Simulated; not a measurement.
Hf₂AlB₂ in space group P-6m2 (No. 187; Hf on 2h, Al on 1a, B on 1b, B on 1f), DFT-PBEsol with PAW potentials, all energies at zero smearing, with the estimated change up to a 700 eV cutoff added, with one set of potentials and settings (totals compare only within such a set). Cell of 5 atoms (2 Hf, 1 Al, 2 B): -32031.370 eV.

```json
[
 {"element": "Hf", "reference phase": "P6_3/mmc, 2 atoms in the cell", "E (eV/atom)": "-15598.8041"},
 {"element": "Al", "reference phase": "Fm-3m, 1 atoms in the cell", "E (eV/atom)": "-524.5512"},
 {"element": "B", "reference phase": "R-3m, 12 atoms in the cell", "E (eV/atom)": "-152.6704"}
]
```

Formation energy per atom, worked out: (-32031.370 − 2×(-15598.8041) − 1×(-524.5512) − 2×(-152.6704))/5 = -0.774 eV/atom (-75 kJ per mol of atoms), at 0 K, without zero-point energy or fitted corrections.

The start of the workflow was typed in or built on a structure type; neither database checked (COD, Materials Project) lists it. Its standing as an ambient phase is unchecked. Symmetry was held in the PBEsol relaxation; whether a distortion lowers the energy is not shown. The run is not spin-polarised. The references are the lowest solids computed at this level, not always the standard phases. Spin–orbit coupling is left out wherever it is not named.

Potentials: the earlier of the program's two PAW sets. The files were generated under PBE; for other functionals the program regenerates the frozen cores, and for LDA and PBEsol the local potential too.
